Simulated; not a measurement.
Yb:
```
CELL_PARAMETERS angstrom
      3.78078     0.00000     0.00000
     -1.89039     3.27425     0.00000
      0.00000     0.00000    26.00000
ATOMIC_POSITIONS crystal
  Yb 0.00000 0.00000 0.50000
```
Free-standing layer in the xy plane with vacuum along z and no interaction between images.

Relaxed with PBE. Special points in fractions of this cell's reciprocal vectors: Γ (0.000, 0.000, 0.000); M (0.500, 0.000, 0.000); K (0.333, 0.333, 0.000).

Problem. List the band energies nearest the Fermi level at these points for the unnamed program at the PBE with spin–orbit coupling level (PAW).

Solution. In eV from the Fermi level; about four levels below and three above (degenerate sets whole), none deeper than 8.9 eV; points with the same levels are listed once.

```json
[
 {"k": "Γ", "below": "-0.12 -0.12 -0.05 -0.05", "above": "0.75 0.75 2.50 2.50"},
 {"k": "M", "below": "-0.15 -0.15 -0.13 -0.13", "above": "0.56 0.56 0.63 0.63"},
 {"k": "K", "below": "-0.18 -0.18 -0.13 -0.13", "above": "0.31 0.31 0.57 0.57"}
]
```

Space group P6/mmm. The layer was typed in or built on a layer type; whether it exists free-standing was not checked. It is flat by the symmetry kept. The PBE relaxation kept the symmetry of its start; its stability against distortions is not shown here. The workflow began spin-polarised and lost its moments. The levels are those of the non-magnetic state, with a filled 4f shell. The 4f shell is in the valence. No Hubbard U is applied.

Potentials: the later of the program's two PAW sets.
